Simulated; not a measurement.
FeCo (CsCl type), relaxed with PBE (plane waves, PAW): a = 2.8448 Å, b = 2.8448 Å, c = 2.8448 Å, α = 90.00°, β = 90.00°, γ = 90.00°.

```
Property                                            Value
--------------------------------  -----------------------
ΔH_f (eV/atom)                                      -0.07
B₀ by P(V) fit (GPa)                                  193
spin order, net moment (μB/atom)  ferromagnetic; net 2.27
```

Task: The same phase is relaxed and computed with PBEsol in the same code. What are the cell and these values now?

Result: a = b = c = 2.8003 Å, α = β = γ = 90.00°.

- ΔH_f (eV/atom) = -0.03
- B₀ by P(V) fit (GPa) = 216
- spin order, net moment (μB/atom) = ferromagnetic; net 2.22

Spin orders computed, not proven ground states: FeCo, CsCl type with PBE ferromagnetic; FeCo, CsCl type with PBEsol ferromagnetic. All cells were relaxed under the symmetry of their starts (and spin orders); stability against distortions was not tested throughout.

Potentials: the earlier of the program's two PAW sets. The files were generated under PBE; for other functionals the program regenerates the frozen cores, and for LDA and PBEsol the local potential too.

The program is a plane-wave DFT code.

Formation energies count from the lowest solids of the elements computed at the same level, not from gases.
